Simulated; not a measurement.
## MoSi2-type ThIn2

The computed numbers are results of PBEsol, scalar-relativistic (no spin polarisation) in a plane-wave PAW code at 420 eV, Γ-centred 12×12×12 mesh, 0.05 eV Gaussian smearing. The datasets are the program's generated set soft_2.

```xyz
3
Lattice="-1.8230 1.8230 5.9547 1.8230 -1.8230 5.9547 1.8230 1.8230 -5.9547" Properties=species:S:1:pos:R:3 pbc="T T T"
Th    0.0000    0.0000    0.0000
In    0.0000    0.0000    3.7999
In    0.0000    0.0000    8.1094
```

The start was a prototype's sites filled with these elements, not a measured cell.

The cell above was scaled in volume, and shape and atoms were relaxed at each volume within its symmetry. Energies are counted from the cell above.

The cell is relaxed to zero pressure at this level.

```tsv
V (Å³/atom)	ΔE (meV/atom)	P from the stress (GPa)
25.330	10.36	3.26
25.858	2.50	1.54
26.385	0.00	0.00
26.913	2.31	-1.38
27.441	8.91	-2.61
```

**Question.** Do the energies and the pressures agree? Compare −ΔE/ΔV between neighbouring points (1 meV/Å³ = 0.1602 GPa) with the mean of their pressures.

**Answer.** 
| interval (Å³/atom) | −ΔE/ΔV (GPa) | mean P (GPa) |
| --- | --- | --- |
| 25.33 to 25.86 | 2.4 | 2.4 |
| 25.86 to 26.39 | 0.8 | 0.8 |
| 26.39 to 26.91 | -0.7 | -0.7 |
| 26.91 to 27.44 | -2.0 | -2.0 |
They differ by 0.01 GPa at most.

**Question.** What do the two routes give for V0, B0 and B0′?

**Answer.** A third-order Birch–Murnaghan fit of the energies: V0 = 26.39 Å³/atom, B0 = 73 GPa, B0′ = 4.5. A polynomial of P in ln V, with B = −dP/d ln V at P = 0: V0 = 26.38 Å³/atom, B0 = 73 GPa, B0′ = 4.6.

B0·V0 = 72.8 GPa × 26.39 Å³ = 11.99 eV/atom sets the scale: near the minimum ΔE ≈ ½ B0 V0 x², with x = V/V0 − 1, and a pressure of 0.7 GPa squeezes the volume by about 1 %. At the ends of the curve: x = −4.0 % predicts 9.6 meV/atom and the run gives 10.4; x = +4.0 % predicts 9.6 meV/atom and the run gives 8.9. The curve is steeper than the parabola on the compressed side and flatter on the expanded side: the bulk modulus rises with pressure.

No spin–orbit coupling, a notable omission for heavy elements. The run is a metal.

Wall times with 3 atoms in the input, where recorded: PBEsol fixed-volume relaxation (4 runs), 13 to 21 s each; PBEsol single point, 29 s. They ran on 4 threads (processor not recorded). The times give a sense of scale, and aren't a controlled comparison. The program was a development build.
